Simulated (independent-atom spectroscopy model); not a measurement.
# Sr₃YCo₂O₈: ion backscattering

Material: Sr₃YCo₂O₈, density 5.493 g/cm³ (from a DFT-relaxed cell). Simulated ion backscattering from a thin film (Rutherford cross sections with L'Ecuyer screening, mean atomic weights, no energy loss or resonances); ideal resolution, and atoms about as light as the ion give no peak.

Conditions: 2 MeV ⁴He ions, scattering angle 165°.

```
energy (keV)  assignment  relative intensity  kinematic factor  cross section (b/sr)
         732           O                10.5            0.3659                0.0757
        1531          Co                33.6            0.7653                 0.965
        1671          Sr               100.0            0.8355                  1.92
        1675           Y                35.1            0.8377                  2.02
```
